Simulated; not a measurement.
Zn:
```
Zn
1.0
    0.00000     2.82640     2.82640
    2.82640     0.00000     2.82640
    2.82640     2.82640     0.00000
Zn
2
Direct
  0.00000   0.00000   0.00000
  0.25000   0.25000   0.25000
```

This is the PBEsol-relaxed structure.

Problem. All from PBEsol (plane waves, PAW), unless another level is named. Predict the highest zone-centre frequency.

Solution. 174 cm⁻¹.

Problem. Next, the bulk modulus (Birch–Murnaghan fit)?

Solution. 35.9 GPa.

Space group Fd-3m (diamond). The start of the workflow was typed in or built on a structure type; neither database checked (COD, Materials Project) lists it. It is not the phase usual at ambient conditions (space group No. 194). The cell was relaxed with PBEsol under the symmetry of its start. At this level the phase is mechanically unstable. As this level gives no gap, phonon frequencies hold no LO–TO term and depend on the k-mesh and smearing (Fermi–Dirac, 0.1 eV here).

Potentials: the earlier of the program's two PAW sets. The files were generated under PBE; for other functionals the program regenerates the frozen cores, and for LDA and PBEsol the local potential too.
